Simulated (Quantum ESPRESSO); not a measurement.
**Kohn-Sham bands of MoS$_{2}$ monolayer**

```yaml
crystal:
  lattice:
    - [3.18543, 0.00000, 0.00000]
    - [-1.59271, 2.75866, 0.00000]
    - [0.00000, 0.00000, 17.10325]
  atoms:
    - { symbol: Mo, position: [0.00000, 0.00000, 0.00000] }
    - { symbol: S, position: [0.66667, 0.33333, 0.90928] }
    - { symbol: S, position: [0.66667, 0.33333, 0.09072] }
```

Structure: Materials Project mp-1018809, symmetrised, not relaxed again. Method: PBEsol plane waves in Quantum ESPRESSO 7.5 (PseudoDojo norm-conserving files, 64 Ry, no spin polarisation, no spin-orbit coupling), Bloch states on a 12×12×1 mesh through Γ, Wannier90 4.0.1. Density: 12×12×1 mesh, cold smearing 0.01 Ry. The layer is cut from the bulk entry, unrelaxed, and repeats every 17.1 Å along c.

Energies are relative to the valence-band maximum; weights are on the orthonormalised atomic waves of the pseudopotential files, averaged over the group. 26 electrons a cell are treated as valence.

### Question
Into which isolated groups do the bands fall, where do they lie and what are they made of?

### Answer
```json
[
 {"bands": "1", "from (eV)": "-60.83", "to (eV)": "-60.78", "filling": "filled", "weight on atomic waves": "Mo 4s 96 %"},
 {"bands": "2–4", "from (eV)": "-35.16", "to (eV)": "-34.78", "filling": "filled", "weight on atomic waves": "Mo 4p 98 %"},
 {"bands": "5–6", "from (eV)": "-14.14", "to (eV)": "-11.90", "filling": "filled", "weight on atomic waves": "S 3s 78 %, Mo 4d 11 %, Mo 5s 8 %"},
 {"bands": "7–13", "from (eV)": "-5.86", "to (eV)": "0.00", "filling": "filled", "weight on atomic waves": "S 3p 60 %, Mo 4d 34 %"},
 {"bands": "14–17", "from (eV)": "1.58", "to (eV)": "4.85", "filling": "empty", "weight on atomic waves": "Mo 4d 56 %, S 3p 37 %"}
]
```

The Kohn-Sham gap over both meshes and the path is 1.58 eV.
